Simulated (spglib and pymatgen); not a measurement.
```cif
data_Ge4Rh8
_chemical_formula_sum 'Ge4 Rh8'
_space_group_name_H-M_alt 'Pnma'
_space_group_IT_number 62
_space_group_name_Hall '-P 2ac 2n'
_cell_length_a 5.49900
_cell_length_b 4.01263
_cell_length_c 7.58417
_cell_angle_alpha 90.000
_cell_angle_beta 90.000
_cell_angle_gamma 90.000
loop_
_atom_site_label
_atom_site_type_symbol
_atom_site_symmetry_multiplicity
_atom_site_Wyckoff_symbol
_atom_site_fract_x
_atom_site_fract_y
_atom_site_fract_z
_atom_site_occupancy
Ge1 Ge 4 c 0.21482 0.25000 0.89518 1
Rh1 Rh 4 c 0.02992 0.25000 0.20340 1
Rh2 Rh 4 c 0.16166 0.25000 0.56970 1
```

### Question
List the strongest reflections for Mo Kα radiation (λ = 0.71073 Å).

### Answer
Simulated powder pattern, Mo Kα, λ = 0.71073 Å (kinematic, ideal powder, no thermal factors, no anomalous dispersion; the 30 strongest lines at most, above 1 %, up to 2θ = 45°):

```
2θ (°)  I/Imax (%)          hkl
------  ----------  -----------
16.59           37        (112)
17.80           22        (103)
18.03           57        (210)
18.37           33        (202)
18.82           89        (211)
19.13          100        (013)
20.40           60        (020)
20.54           13        (113)
22.02           25        (203)
23.01          7.2        (301)
24.87          7.6        (302)
26.32          7.8        (204)
27.20           12        (123)
27.59           20        (222)
28.13          7.8        (105)
30.19           19        (223)
30.46          8.5        (401)
32.38          6.6        (322)
32.98           18        (314)
33.53           12  (224)+(106)
33.58           10        (412)
34.37          8.0        (230)
34.81           14        (231)
34.98           16        (033)
35.00          7.7        (125)
35.13           11        (116)
36.93          6.7        (315)
36.94          9.0        (421)
39.55          7.2        (511)
41.49          6.9  (040)+(035)
```

Coordinates from mp-22585 of the Materials Project (computed, not measured). Analysis: spglib and pymatgen, 0.01 Å.
